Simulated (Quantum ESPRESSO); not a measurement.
K(BH)3, space group Fm-3m (No. 225):

```yaml
crystal:
  lattice:
    - [0.00000, 4.44993, 4.44993]
    - [4.44993, 0.00000, 4.44993]
    - [4.44993, 4.44993, 0.00000]
  atoms:
    - { symbol: K, position: [0.25000, 0.25000, 0.25000] }
    - { symbol: K, position: [0.75000, 0.75000, 0.75000] }
    - { symbol: B, position: [0.86256, 0.13744, 0.86256] }
    - { symbol: B, position: [0.13744, 0.86256, 0.13744] }
    - { symbol: B, position: [0.86256, 0.13744, 0.13744] }
    - { symbol: B, position: [0.13744, 0.86256, 0.86256] }
    - { symbol: B, position: [0.86256, 0.86256, 0.13744] }
    - { symbol: B, position: [0.13744, 0.13744, 0.86256] }
    - { symbol: H, position: [0.72237, 0.72237, 0.27763] }
    - { symbol: H, position: [0.27763, 0.27763, 0.72237] }
    - { symbol: H, position: [0.27763, 0.72237, 0.72237] }
    - { symbol: H, position: [0.72237, 0.27763, 0.27763] }
    - { symbol: H, position: [0.72237, 0.27763, 0.72237] }
    - { symbol: H, position: [0.27763, 0.72237, 0.27763] }
```
The cell was made here from a computed Materials Project entry: H9 and its equivalents moved by 0.04 Å along (0.00, 0.00, -1.00), space group kept. The parent is K(BH)3 in Fm-3m; whether this form has been observed was not checked. Stability against distortions was not tested.

| site | Wyckoff letter | site symmetry |
|---|---|---|
| K | c | -43m |
| B | e | 4mm |
| H | e | 4mm |

Cores are frozen. Against all-electron runs on small test molecules, this scheme's |Vzz| missed by +19 % on B, −3 to +1 % on H.

### Question
Where does symmetry force the field gradient to vanish or to be axial, and what does a PBE PAW density (pw.x of a modified build of Quantum ESPRESSO, JTH datasets) with the all-electron reconstruction of Petrilli and co-workers give?

### Answer
```csv
site,by symmetry,Vzz (a.u.),η_Q
K,vanishes (cubic site),0,–
B,"axial, η = 0 (an axis of order 3 or more)",-0.070,0.00
H,"axial, η = 0 (an axis of order 3 or more)",0.156,0.00
```
